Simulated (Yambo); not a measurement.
Optical response of WS$_{2}$/MoS₂ heterobilayer

```
WMoS4
1.0
    3.15465     0.00000     0.00000
   -1.57732     2.73200     0.00000
    0.00000     0.00000    28.20000
S Mo W
4 1 1
Direct
  0.33333   0.66667   0.83670
  0.33333   0.66667   0.94849
  0.66667   0.33333   0.05223
  0.66667   0.33333   0.16330
  0.33333   0.66667   0.10773
  0.66667   0.33333   0.89262
```

Yambo, RPA with local fields on PBE bands; 18×18×1 mesh, 71 bands, 2 Ry local-field block, 0.2 eV broadening; field along x.

| E (eV) | Im α (Å) | Re α (Å) | Im α, independent particles |
|---|---|---|---|
| 0.0 | 0.00 | 13.2 | 0.00 |
| 0.4 | 0.17 | 13.3 | 0.19 |
| 0.8 | 0.39 | 13.9 | 0.42 |
| 1.1 | 0.74 | 14.8 | 0.81 |
| 1.5 | 1.58 | 16.7 | 1.73 |
| 1.9 | 4.41 | 19.1 | 4.95 |
| 2.2 | 8.81 | 20.2 | 9.99 |
| 2.6 | 16.5 | 18.9 | 18.6 |
| 3.0 | 19.4 | 11.1 | 19.4 |
| 3.4 | 17.7 | 5.17 | 16.9 |
| 3.8 | 14.6 | 2.62 | 13.9 |
| 4.1 | 13.7 | 2.40 | 13.6 |
| 4.5 | 13.8 | 0.49 | 14.3 |
| 4.9 | 11.8 | -1.32 | 12.5 |
| 5.2 | 9.75 | -1.90 | 10.5 |
| 5.6 | 9.06 | -1.74 | 10.0 |
| 6.0 | 8.38 | -2.27 | 9.21 |
| 6.4 | 7.44 | -2.85 | 8.00 |
| 6.8 | 6.46 | -2.83 | 6.83 |
| 7.1 | 5.55 | -2.96 | 5.76 |
| 7.5 | 5.18 | -2.76 | 5.40 |
| 7.9 | 3.92 | -2.76 | 4.08 |
| 8.2 | 3.53 | -2.06 | 3.69 |
| 8.6 | 3.53 | -1.49 | 3.72 |
| 9.0 | 3.39 | -1.52 | 3.66 |
| 9.4 | 3.23 | -1.16 | 3.62 |
| 9.8 | 3.37 | -0.86 | 3.94 |
| 10.1 | 3.70 | -0.91 | 4.52 |
| 10.5 | 3.84 | -1.05 | 4.88 |
| 10.9 | 3.92 | -1.27 | 4.93 |
| 11.2 | 3.90 | -1.64 | 4.65 |
| 11.6 | 3.65 | -2.12 | 4.18 |
| 12.0 | 3.15 | -2.29 | 3.55 |
| 12.4 | 2.81 | -2.29 | 3.22 |
| 12.8 | 2.43 | -2.18 | 2.81 |
| 13.1 | 2.40 | -1.95 | 2.79 |
| 13.5 | 2.28 | -2.06 | 2.59 |
| 13.9 | 2.10 | -2.04 | 2.37 |
| 14.2 | 1.92 | -2.05 | 2.12 |
| 14.6 | 1.78 | -2.01 | 1.91 |
| 15.0 | 1.61 | -1.95 | 1.70 |
| 15.4 | 1.52 | -1.90 | 1.57 |
| 15.8 | 1.34 | -1.86 | 1.34 |
| 16.1 | 1.27 | -1.79 | 1.25 |
| 16.5 | 1.10 | -1.73 | 1.07 |
| 16.9 | 1.06 | -1.60 | 0.93 |
| 17.2 | 0.99 | -1.53 | 0.82 |
| 17.6 | 0.97 | -1.45 | 0.75 |
| 18.0 | 0.98 | -1.37 | 0.68 |
| 18.4 | 0.98 | -1.39 | 0.57 |
| 18.8 | 0.98 | -1.41 | 0.50 |
| 19.1 | 0.86 | -1.45 | 0.42 |

α is the in-plane polarisability per area of the layer, a length; absorbance is 4πω Im α/c. Structure narrower than a few tenths of an eV can come from the finite k mesh. Convergence of the RPA response with its 18×18×1 mesh was not tested. No excitonic effects at this level.

Without spin-orbit coupling, band edges of such heavy elements can be off by tenths of an eV.

Geometry relaxed with PBE+D3(BJ).
